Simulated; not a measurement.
An input for a plane-wave PAW code:

```yaml
crystal:
  lattice:
    - [0.0, 3.6096654921, 3.6096654921]
    - [3.6096654921, 0.0, 3.6096654921]
    - [3.6096654921, 3.6096654921, 0.0]
  atoms:
    - { symbol: Cm, position: [0.0, 0.0, 0.0], spin: 7.62 }
    - { symbol: Bi, position: [0.25, 0.25, 0.25] }
basis:
  ecutwfc: 420
  ecutrho_ratio: 4
kpoints:
  mp_grid: { grid: [6, 6, 6] }
hamiltonian:
  xc: pbe
  hubbard:
    sites:
      - { species: Cm, l: f, u_eff: 4.0, starting_ns: start.occupation_matrices }
    ns_hold: { iters: 6 }
scf:
  occupations: { method: gaussian, width: 0.05 }
  lower_state_search: "off"
output:
  forces: true
  stress: true
  eigenvalues: true
  populations: true
  hubbard: { sites: [{ species: Cm, l: f }] }
magnetization:
  spin_polarized: true
```

The file start.occupation_matrices holds the open shells' occupation matrices from the run at the neighbouring geometry.

This is a trial structure: such lanthanide and actinide compounds mostly take the rock-salt structure.

The output:

```
Bi: projections on atomic orbitals take those of the free atom [Xe 4f14] 5d10 6s2 6p3, of charge +0.00 (hamiltonian.pseudopotentials.projection_atoms); the dataset's partial waves leave at most 4.7e-5 of an orbital's norm unspanned inside its sphere
hamiltonian.hubbard.sites[].starting_ns: atoms 0 take their starting occupation matrices from start.occupation_matrices, whose run converged
Pseudopotentials: kind: paw
Pseudopotential: Cm, paw, valence charge 18, recommended cutoff 420 eV (normal), Cm.paw
Pseudopotential: Bi, paw, valence charge 15, recommended cutoff 420 eV (normal), Bi.paw
Crystal: 2 atoms, lattice volume = 94.066 Å³
Basis set: ecut = 420 eV, 1837 PW (Γ), exchange–correlation on 72×72×72 points (8 copies of the dense FFT grid, shifted against one another)
Bands: 25, of which v1, the nominal top of the filled ones, is band 17 counted from 1 (16 counted from 0)
Symmetry: 24 space group operations
Space group: F-43m (ITA 216), of the structure as read, at distance tolerance 4.5e-5 Å
Magnetic group: BNS 216.74 (UNI 1576), of the structure as read, at distance tolerance 4.5e-5 Å
k-points: 16 of 216 (time reversal used)
Initial density: superposition of atomic densities (chi_scale 0.1, normalization cell)
Starting moments: Σ|m| = 7.62 μB on 1 of 2 sites
Initial wavefunctions: pseudopotential atomic-orbital guess
Functional: x = pbe(κ = 0.804, μ = 0.21951), c = pbe(β = 0.06672)
```

SCF trace (energy estimate counted from the last row):
```tsv
iteration	ΔE (eV)	density residual (eV)	M (μB)
1	1.007	1.62e0	7.000
2	4.038	2.66e-1	7.000
3	2.097	5.71e-2	7.000
4	1.079	4.03e-3	7.000
5	0.480	1.28e-3	7.000
6	0.221	2.83e-4	7.000
7	0.105	1.79e-4	7.000
8	0.052	6.75e-5	7.000
9	0.026	3.17e-5	7.000
10	1.5e-05	8.86e-7	7.000
11	0.000	1.61e-6	7.000
12	-2.0e-06	5.63e-6	7.000
13	0.000	3.45e-10	7.000
```

```
SCF 1 converged in 13 iterations: F = -28591.058708 eV  dr2 = 3.45e-10
SCF converged after 13 iterations
Magnetization: 7.0000 μB (20.0000 up, 13.0000 down)
Absolute magnetization: 7.2741 μB (∫|ρ↑−ρ↓|, with the PAW one-centre terms)
Per-site moments (μB) at R_I (Å): [(6.93202, 1.28950), (-0.08163, 1.28950)]
Free energy (F): -28591.058708 eV
E sigma→0 (E₀):  -28591.058708 eV
Fermi energy:    7.460327 eV
--- Specified on-site occupations, and those of the state reported ---
  electrons in the specified blocks: 7.0535 specified, 7.0533 found
  site 0 (l=f) ↓: largest change of an orbital's occupation 0.0001; electrons 0.0591 specified, 0.0588 found; spectral distance 0.0001
  site 0 (l=f) ↑: largest change of an orbital's occupation 0.0000; electrons 6.9944 specified, 6.9945 found; spectral distance 0.0000
--- Forces (eV/Å), atoms counted from 1 ---
  atom   1  Cm     0.00000000     0.00000000     0.00000000
  atom   2  Bi     0.00000000     0.00000000     0.00000000
--- Stress (GPa, compression-positive) ---
        0.387639       0.000000       0.000000
        0.000000       0.387639       0.000000
        0.000000       0.000000       0.387639
  P = ⅓ Tr σ = 0.3876 GPa (3.876 kbar)
--- Löwdin populations: 2 sites ---
  site symbol       q [e]    m [muB]
     0     Cm     17.4410     7.1780
     1     Bi     15.5106    -0.1884
--- Occupation matrices: 1 shell (run DFT+U table (all-electron-ortho-atomic); ε = 4.48e-4) ---
  Cm0 f_5F up     Tr n = 6.9945  λ = 0.998 0.999 0.999 0.999 0.999 0.999 0.999
  Cm0 f_5F dn     Tr n = 0.0588  λ = 0.007 0.007 0.007 0.007 0.010 0.010 0.010
```

In short (PBE+U): pressure 0.4 GPa, gap on the mesh 1.08 eV, site spin moments Cm 6.93; Bi -0.08 μB.

It took roughly 22 core-seconds on a shared host.

Scalar-relativistic only: spin–orbit splittings of the heavy atoms' levels are missing. Site moments are of spin, integrated over atomic spheres. Only parallel moments were tried, so the real magnetic order may be another.
